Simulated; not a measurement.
A 5-atom cell of Ca3SbP (Pm-3m) from a materials database, relaxed with r2SCAN, was run under altered settings. All numbers are computed, without spin polarisation but where a row says otherwise.

```
CELL_PARAMETERS angstrom
5.37309 0.00000 0.00000
0.00000 5.37309 0.00000
0.00000 0.00000 5.37309
ATOMIC_POSITIONS crystal
Ca 0.00000 0.50000 0.50000
Ca 0.50000 0.00000 0.50000
Ca 0.50000 0.50000 0.00000
Sb 0.00000 0.00000 0.00000
P 0.50000 0.50000 0.50000
```

The base run's other keys:
```yaml
kpoints:
  mp_grid: { grid: [2, 2, 2] }
hamiltonian:
  xc: hse06
scf:
  occupations: { method: fixed }
  n_extra_bands: 5
```

It takes 16 iterations with 2969 plane waves at 420 eV and 4 k points, and leaves a mean stress of +0.76 GPa. The gap over this mesh is 1.230 eV. It ran on 4 threads of Intel(R) Xeon(R) Processor @ 2.50GHz (Skylake/Cascade Lake), on a shared host.

Outcomes, with energy and stress as changes against the base:

| setting | outcome | ΔF (meV/atom) | Δ mean stress (GPa) | gap on the mesh (eV) | iterations | wall time |
| --- | --- | --- | --- | --- | --- | --- |
| PBE hybrid, exx coeff 0.3, omega 0.1 1/Å | converged | – | -0.1 | 1.721 | 16 | 40 s |
| PBE hybrid, exx coeff -0.2, unscreened | refused | – | – | – | – | 0.07 s |
| kpoints.mp_grid.grid: [5, 5, 5] | converged | -120 | -0.7 | 1.231 | 17 | 2.4 min |

A dash marks a value that wasn't obtained or can't be compared. Stress is positive in compression. The base took 45 s. The base's mesh is coarse for a hybrid, so its own values aren't converged.

- PBE hybrid, exx coeff 0.3, omega 0.1 1/Å. That is 30 % exact exchange, screened with ω = 0.1 1/Å, against HSE06's 25 % screened at 0.208 1/Å. The mean stress moves by -0.1 GPa and the gap on the mesh by +0.491 eV (to 1.721). Totals of different functionals aren't comparable. The program warns that on this mesh the truncation of the exchange isn't bounded, so part of the change can be an error of the mesh.
- PBE hybrid, exx coeff -0.2, unscreened. The program doesn't start. Error: invalid value for `hamiltonian.xc.exx.coeff`: must be finite and in (0, 1]; got -0.2
- kpoints.mp_grid.grid: [5, 5, 5]. The free energy moves by -120 meV an atom, the mean stress by -0.7 GPa and the gap on the mesh by +0.001 eV (to 1.231). The difference shows how far the base mesh is converged.

Spin-orbit coupling is left out, which matters wherever the heavy atoms make up the band edges.

The program warns that its thresholds are loose for a hybrid's stress.

The meshes of the hybrids are coarse, so their gaps aren't converged to the digits shown.
